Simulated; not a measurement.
SiS:
```
CELL_PARAMETERS angstrom
      4.27994     0.00000     0.00000
      0.00000     4.27994     0.00000
      0.00000     0.00000     3.83093
ATOMIC_POSITIONS crystal
  Si 0.00000 0.50000 0.26305
  Si 0.50000 0.00000 0.73695
  S  0.50000 0.50000 0.00000
  S  0.00000 0.00000 0.00000
```

Relaxed with LDA. Special points in fractions of this cell's reciprocal vectors: Γ (0.000, 0.000, 0.000); X (0.000, 0.500, 0.000); M (0.500, 0.500, 0.000); Z (0.000, 0.000, 0.500); R (0.000, 0.500, 0.500); A (0.500, 0.500, 0.500).

List the band energies nearest the Fermi level at these points for LDA (plane waves, PAW).

In eV from the Fermi level; about four levels below and three above (degenerate sets whole), none deeper than 8.9 eV; points with the same levels are listed once.

```tsv
k	below	above
Γ	-2.85 -2.85 -2.68 -1.94	0.91 2.91 3.70
X	-3.64 -3.64 -1.10 -1.10	2.08 2.08 5.07 5.07
M	-1.05 -1.05 -0.64 -0.64	1.38 1.38 2.83 2.83
Z	-2.89 -2.89 -2.84 -2.18	0.69 0.69 1.67
R	-5.28 -5.28 -0.68 -0.68	1.99 1.99 2.71 2.71
A	-3.89 -3.89 -0.89 -0.89	4.59 4.59 4.93 4.93
```

Space group P4/nmm. The start of the workflow was typed in or built on a structure type; neither database checked (COD, Materials Project) lists it. Its standing as an ambient phase is unchecked. The LDA relaxation kept the symmetry of its start; its stability against distortions is not shown here. A crystal of weakly bound layers computed without a dispersion correction: the cell and the soft elastic constants depend strongly on that.

Potentials: the earlier of the program's two PAW sets. The files were generated under PBE; for other functionals the program regenerates the frozen cores, and for LDA and PBEsol the local potential too.
